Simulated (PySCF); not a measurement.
A molecule has these computed properties:

- mean static polarisability (HF/def2-TZVPD, PySCF; gas phase, geometry PBE0-D3(BJ)/def2-TZVPD) = 24.6 bohr³
- highest occupied level (PBE/def2-TZVPD, PySCF; gas phase, geometry PBE0-D3(BJ)/def2-TZVPD) = -12.69 eV
- orbital gap (M06-2X/def2-TZVPD, PySCF; gas phase, geometry PBE0-D3(BJ)/def2-TZVPD) = 6.40 eV
- mean static polarisability (PBE/def2-TZVPD, PySCF; gas phase, geometry PBE0-D3(BJ)/def2-TZVPD) = 31.2 bohr³
- highest occupied level (M06-2X/def2-TZVPD, PySCF; gas phase, geometry PBE0-D3(BJ)/def2-TZVPD) = -15.18 eV
- mean static polarisability (M06-2X/def2-TZVPD, PySCF; gas phase, geometry PBE0-D3(BJ)/def2-TZVPD) = 27.2 bohr³
- orbital gap (HF/def2-TZVPD, PySCF; gas phase, geometry PBE0-D3(BJ)/def2-TZVPD) = 9.72 eV
- highest occupied level (HF/def2-TZVPD, PySCF; gas phase, geometry PBE0-D3(BJ)/def2-TZVPD) = -16.94 eV
- orbital gap (PBE/def2-TZVPD, PySCF; gas phase, geometry PBE0-D3(BJ)/def2-TZVPD) = 2.31 eV

Task: To which candidate do these values belong?
A. FMg (SMILES [F][Mg], multiplicity 2)
B. H2MgS (SMILES [MgH][SH])
C. ClMg+ (SMILES [Mg+][Cl])
D. Cl2Ge (SMILES [Cl][Ge][Cl])

Result: C, ClMg+ (SMILES [Mg+][Cl]). The others differ: H2MgS (SMILES [MgH][SH]) has highest occupied level -5.93 eV (PBE/def2-TZVPD, PySCF; gas phase, geometry B3LYP-D3(BJ)/def2-TZVP) and orbital gap 4.30 eV (PBE/def2-TZVPD, PySCF; gas phase, geometry B3LYP-D3(BJ)/def2-TZVP); Cl2Ge (SMILES [Cl][Ge][Cl]) has mean static polarisability 63.4 bohr³ (PBE/def2-TZVPD, PySCF; gas phase, geometry PBE0-D3(BJ)/def2-TZVP) and highest occupied level -7.07 eV (PBE/def2-TZVPD, PySCF; gas phase, geometry PBE0-D3(BJ)/def2-TZVP); FMg (SMILES [F][Mg], multiplicity 2) has mean static polarisability 52.8 bohr³ (PBE/def2-TZVPD, PySCF) and mean static polarisability 45.1 bohr³ (M06-2X/def2-TZVPD, PySCF).
